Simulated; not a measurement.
An elastic tensor (GPa, Voigt order, standard axes) from DFT-PBEsol with PAW potentials:

|  | 1 | 2 | 3 | 4 | 5 | 6 |
|---|---|---|---|---|---|---|
| 1 | 63.1 | 31.9 | 13.1 | 0.0 | 0.0 | 0.0 |
| 2 | 31.9 | 63.1 | 13.1 | 0.0 | 0.0 | 0.0 |
| 3 | 13.1 | 13.1 | 77.0 | 0.0 | 0.0 | 0.0 |
| 4 | 0.0 | 0.0 | 0.0 | 6.0 | 0.0 | 0.0 |
| 5 | 0.0 | 0.0 | 0.0 | 0.0 | 6.0 | 0.0 |
| 6 | 0.0 | 0.0 | 0.0 | 0.0 | 0.0 | 15.6 |

Question: Which compound is it?
(A) Zr, P6/mmm (Zr on 1a, Zr on 2d)
(B) TaN, P6/mmm (Ta on 1a, Ta on 2d, N on 3f)
(C) Mg, P6/mmm (Mg on 1a, Mg on 2d)
(D) MgO, P6_3/mmc (Mg on 2c, O on 2d)

Answer: C, Mg, P6/mmm (Mg on 1a, Mg on 2d)

A made-up cell: these elements were put on the sites of a structure type; the Crystallography Open Database copy checked does not list it. It is not the phase usual at ambient conditions (space group No. 194). The cell was relaxed with PBEsol under the symmetry of its start. At this level the phase is dynamically unstable (imaginary phonons). As this level gives no gap, shear constants depend on the k-mesh and smearing (Fermi–Dirac, 0.1 eV here).

Potentials: the earlier of the program's two PAW sets. The files were generated under PBE; for other functionals the program regenerates the frozen cores, and for LDA and PBEsol the local potential too.
